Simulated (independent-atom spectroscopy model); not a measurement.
Ion backscattering of Sr₂YTlCu₂O₇

Material: Sr₂YTlCu₂O₇, density 6.588 g/cm³ (from a DFT-relaxed cell). Simulated ion backscattering from a thin film (Rutherford cross sections with L'Ecuyer screening, mean atomic weights, no energy loss or resonances); ideal resolution, and atoms about as light as the ion give no peak.

Input settings:

```yaml
task: "rbs"
elements: ["Sr", "Y", "Tl", "Cu", "O"]
counts: [2, 1, 1, 2, 7]
density: 6.588   # g/cm^3
ion: "He"
ion_energy: 2.3   # MeV
scattering_angle: 160   # deg
```

Conditions: 2.3 MeV ⁴He ions, scattering angle 160°.

```
energy (keV)  assignment  relative intensity  kinematic factor  cross section (b/sr)
         853           O                 6.1            0.3708                0.0590
        1801          Cu                25.8            0.7830                 0.866
        1926          Sr                44.3            0.8375                  1.49
        1931           Y                23.3            0.8396                  1.57
        2132          Tl               100.0            0.9268                  6.73
```
